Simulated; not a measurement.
ZrO2:
```
CELL_PARAMETERS angstrom
      5.55246     0.00000     0.00000
      0.00000     9.98534     0.00000
      0.00000     0.00000     5.77861
ATOMIC_POSITIONS crystal
  Zr 0.14811 0.12977 0.90688
  Zr 0.64811 0.37023 0.09312
  Zr 0.35189 0.87023 0.40688
  Zr 0.85189 0.62977 0.59312
  Zr 0.85189 0.87023 0.09312
  Zr 0.35189 0.62977 0.90688
  Zr 0.64811 0.12977 0.59312
  Zr 0.14811 0.37023 0.40688
  O  0.83000 0.01470 0.84471
  O  0.33000 0.48530 0.15529
  O  0.67000 0.98530 0.34471
  O  0.17000 0.51470 0.65529
  O  0.17000 0.98530 0.15529
  O  0.67000 0.51470 0.84471
  O  0.33000 0.01470 0.65529
  O  0.83000 0.48530 0.34471
  O  0.47592 0.23194 0.87608
  O  0.97592 0.26806 0.12392
  O  0.02408 0.76806 0.37608
  O  0.52408 0.73194 0.62392
  O  0.52408 0.76806 0.12392
  O  0.02408 0.73194 0.87608
  O  0.97592 0.23194 0.62392
  O  0.47592 0.26806 0.37608
```

This is the r²SCAN-relaxed structure.

All from r²SCAN (plane waves, PAW), unless another level is named. Give the Bader charges.

Zr +2.70, O -1.36 to -1.33 e.

Space group Pbca. A made-up cell: these elements were put on the sites of a structure type; the Crystallography Open Database copy checked does not list it. It is not the phase usual at ambient conditions (space group No. 14). Symmetry was held in the r²SCAN relaxation; whether a distortion lowers the energy is not shown. No spin polarisation was allowed.

Potentials: the later of the program's two PAW sets.
